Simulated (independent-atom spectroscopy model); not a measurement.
X-ray reflectivity of W / Sn / In₂O₃ / Si

Calculated: specular X-ray reflectivity by Parratt recursion with Névot-Croce roughness and Henke factors; no beam divergence or background; θ is the grazing angle of incidence, not 2θ. Photon energy 8047.8 eV; layers from the top.

| layer | density (g/cm³) | thickness (nm) | roughness of its top (nm) |
| --- | --- | --- | --- |
| W | 17.65 | 18.3 | 0.52 |
| Sn | 6.9 | 3.52 | 0.73 |
| In₂O₃ | 6.39 | 4.93 | 0.21 |
| Si | 2.33 | substrate | 0.28 |

| θ (°) | log₁₀ R |
| --- | --- |
| 0.09 | -0.01 |
| 0.13 | -0.02 |
| 0.17 | -0.03 |
| 0.21 | -0.03 |
| 0.25 | -0.04 |
| 0.29 | -0.05 |
| 0.33 | -0.06 |
| 0.37 | -0.07 |
| 0.41 | -0.09 |
| 0.45 | -0.12 |
| 0.49 | -0.18 |
| 0.53 | -0.34 |
| 0.57 | -0.88 |
| 0.61 | -0.93 |
| 0.65 | -0.99 |
| 0.69 | -1.62 |
| 0.73 | -1.72 |
| 0.77 | -1.52 |
| 0.81 | -1.69 |
| 0.85 | -1.98 |
| 0.89 | -2.25 |
| 0.93 | -2.40 |
| 0.97 | -2.18 |
| 1.01 | -2.09 |
| 1.05 | -2.35 |
| 1.09 | -3.12 |
| 1.13 | -2.84 |
| 1.17 | -2.49 |
| 1.21 | -2.59 |
| 1.25 | -3.00 |
| 1.29 | -3.26 |
| 1.33 | -3.17 |
| 1.37 | -3.25 |
| 1.41 | -3.25 |
| 1.45 | -3.13 |
| 1.49 | -3.24 |
| 1.53 | -3.81 |
| 1.57 | -3.99 |
| 1.61 | -3.42 |
| 1.65 | -3.37 |
| 1.69 | -3.74 |
| 1.73 | -4.41 |
| 1.77 | -3.98 |
| 1.81 | -3.84 |
| 1.85 | -4.13 |
| 1.89 | -4.36 |
| 1.93 | -4.09 |
| 1.97 | -4.13 |
| 2.01 | -4.66 |
| 2.05 | -4.86 |

The reflectivity stays below one half from 0.53° on. Away from its ends the grid shows 8 minima deeper than 0.02 in log₁₀ R, and log₁₀ R is -4.9 at 2.05°.
